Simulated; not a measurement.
Input:

LaCoSi₂:
```
CELL_PARAMETERS angstrom
      2.11728    -8.27671     0.00000
      2.11728     8.27671     0.00000
      0.00000     0.00000     4.08790
ATOMIC_POSITIONS crystal
  La 0.60878 0.39122 0.25000
  La 0.39122 0.60878 0.75000
  Co 0.81844 0.18156 0.25000
  Co 0.18156 0.81844 0.75000
  Si 0.95621 0.04379 0.25000
  Si 0.04379 0.95621 0.75000
  Si 0.24987 0.75013 0.25000
  Si 0.75013 0.24987 0.75000
```

This is the r²SCAN-relaxed structure.

Problem. All from the unnamed program at the r²SCAN level (PAW), unless another level is named. Estimate the electronic character.

Solution. metallic (no gap).

Problem. Predict the formation energy from the elements (no fitted shifts).

Solution. -0.68 eV/atom.

Problem. Next, the density of states at the Fermi level?

Solution. 0.54 states/eV per atom (mean over ±0.08 eV).

Space group Cmcm. The workflow started from a Materials Project entry (that database holds measured and hypothetical structures alike); the Crystallography Open Database copy checked does not list it. Its standing as an ambient phase is unchecked. The cell was relaxed with r²SCAN under the symmetry of its start; whether a distortion lowers the energy is not shown. No spin polarisation was allowed. The references are the lowest solids computed at this level, not always the standard phases. Scalar-relativistic: spin–orbit coupling is off unless named, which matters more the heavier the elements.

Potentials: the earlier of the program's two PAW sets.
